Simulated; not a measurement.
## Settings compared: Cs₂Yb

Launch command:

```bash
dft run input.yaml --threads 1 --pin off --max-ram 2560MiB --backend cpu --events-out ev --progress --plain --runs-dir out
```

Input:

```yaml
crystal:
  lattice:
    - [0.0, 4.58417784, 0.0]
    - [4.58417784, 0.0, 0.0]
    - [2.29208892, 2.29208892, -5.5728243]
  atoms:
    - { symbol: Cs, position: [0.333, 0.333, 0.334] }
    - { symbol: Cs, position: [0.667, 0.667, 0.666] }
    - { symbol: Yb, position: [0.0, 0.0, 0.0] }
  symmetry: { tolerance: 0.0003 }
kpoints:
  mp_grid: { grid: [4, 4, 4], shift: [0, 0, 0] }
magnetization:
  spin_polarized: false
scf:
  occupations: { method: fermi_dirac }
hamiltonian:
  pseudopotentials: { kind: paw }
  xc: pbe
basis:
  ecutwfc: 420
output:
  forces: true
  stress: true
  eigenvalues: true
```

Origin of the cell: a known structure type with other elements, at an estimated volume, so it need not be a known compound.

The smearing width isn't typed, so it takes its default of 0.1 eV.

Output of this run (shortened):

```
SCF iter   1: F=—  HF=-25133.946004 eV  Δρ=1.09e-2  dr2=1.34e-1
SCF iter   2: F=—  HF=-25133.927385 eV  Δρ=5.98e-3  dr2=4.40e-2
SCF iter   3: F=—  HF=-25133.920774 eV  Δρ=1.94e-3  dr2=5.36e-3
SCF iter   4: F=—  HF=-25133.920545 eV  Δρ=4.23e-4  dr2=3.06e-4
SCF iter   5: F=—  HF=-25133.920549 eV  Δρ=1.55e-4  dr2=3.84e-5
SCF iter   6: F=—  HF=-25133.920543 eV  Δρ=4.99e-5  dr2=1.15e-5
SCF iter   7: F=—  HF=-25133.920546 eV  Δρ=5.56e-5  dr2=4.37e-6
SCF iter   8: F=—  HF=-25133.920545 eV  Δρ=1.77e-5  dr2=3.81e-7
SCF iter   9: F=-25133.920545 eV  HF=-25133.920545 eV  Δρ=2.03e-6  dr2=4.32e-9
SCF 1 converged in 9 iterations: F = -25133.920545 eV  dr2 = 4.32e-9
SCF converged after 9 iterations
Free energy (F): -25133.920545 eV
Harris-Foulkes:  -25133.920545 eV  (|F-HF|=1.20e-8)
Internal energy: -25133.757848 eV  (E = F + TS)
E sigma→0 (E₀):  -25133.839196 eV
Entropy (-TS):   -0.162698 eV (-54.233 meV/atom)
Fermi energy:    9.903632 eV
--- Per-component energies (eV) ---
  E_band       = -63.894292
  E_kinetic    = 643.615397
  E_local      = -7708.649662  (includes V_loc(G=0)·N_el)
  E_nonlocal   = 619.465530
  E_hartree    = 3386.183081
  E_xc         = -512.950561
  E_vxc        = -458.106348  (∫ρ·V_xc dr)
  E_paw        = -17492.282931  (= ΣΔE_a)
  E_vpaw       = 67.419734  (= ΣTr[D̂ρ^β])
  E_aug_tail   = 0.000000  (compensation charges beyond the density's cutoff)
  E_ewald      = -4069.138702
  E_smearing   = -0.162698  (= −TS)
  Σ components = -25133.920545   (vs F -25133.920545, Δ=0.00e0)
--- Forces (eV/Å), atoms counted from 1 ---
  atom   1  Cs     0.000000     0.000000     0.030106
  atom   2  Cs     0.000000     0.000000    -0.030106
  atom   3  Yb     0.000000    -0.000000     0.000000
  max |Σ_I F_I| component: 3.47e-18 eV/Å
--- Stress (GPa, compression-positive) ---
        6.465162       0.000000       0.000000
        0.000000       6.465162       0.000000
        0.000000       0.000000       9.058668
  P = ⅓ Tr σ = 7.3297 GPa (73.297 kbar)
```

The same input was run again with these changes:

1. `scf.lower_state_search` default → standard; `scf.occupations.method` fermi_dirac → gaussian; `scf.occupations.width` default → 0.15
2. `hamiltonian.hubbard` default → { sites: [{ species: Yb, l: f, u_eff: 6.0 }], double_counting: amf }; `basis.ecutwfc` 420 → "500 eV"; `hamiltonian.pseudopotentials` { kind: paw } → { kind: paw, source: jth }
3. `hamiltonian.hubbard` default → { sites: [{ species: Yb, l: f, u_eff: 5.0 }], double_counting: fll }; `hamiltonian.xc` pbe → b3lyp; `kpoints.mp_grid.grid` [4, 4, 4] → [3, 3, 3]
4. `crystal.symmetry` { tolerance: 0.0003 } → { detect: false }; `hamiltonian.xc` pbe → b3lyp

```json
{"run": "base", "end": "converged", "SCF iterations": "9", "P (GPa)": "7.33", "max force component (eV/Å)": "0.030", "moment (μB)": "–", "ΔE(σ→0) (meV/atom)": "0"}
{"run": "1", "end": "converged", "SCF iterations": "9", "P (GPa)": "7.35", "max force component (eV/Å)": "0.040", "moment (μB)": "–", "ΔE(σ→0) (meV/atom)": "-2.61"}
{"run": "2", "end": "converged", "SCF iterations": "27", "P (GPa)": "7.36", "max force component (eV/Å)": "0.063", "moment (μB)": "–", "ΔE(σ→0) (meV/atom)": "–"}
{"run": "3", "end": "converged", "SCF iterations": "32", "P (GPa)": "9.19", "max force component (eV/Å)": "0.179", "moment (μB)": "–", "ΔE(σ→0) (meV/atom)": "–"}
{"run": "4", "end": "cut by time", "SCF iterations": "30", "P (GPa)": "–", "max force component (eV/Å)": "–", "moment (μB)": "–", "ΔE(σ→0) (meV/atom)": "–"}
```

Energies are compared only where functional, datasets, charge and starting cell are the same.

Not properties of the system: run 3 (too coarse or loose: `kpoints.mp_grid.grid` = [3, 3, 3]).

Caveats of the base run: f shells without a U or exact exchange are poorly placed; no spin polarisation, so a magnetic state may lie lower; no spin-orbit coupling, though heavy elements are present; the k mesh is coarse if the cell is a metal.

Run 2: the cutoff lies below the datasets' advice.
Run 3: forces of this functional can be a tenth off on datasets made under PBE; hybrid functional on a coarse k mesh; the exchange threshold is loose for a stress.

The base run ran for 2.6 s on 1 thread of Arm Neoverse V2 (shared host), peak memory 0.37 GiB, from the program's own first density.
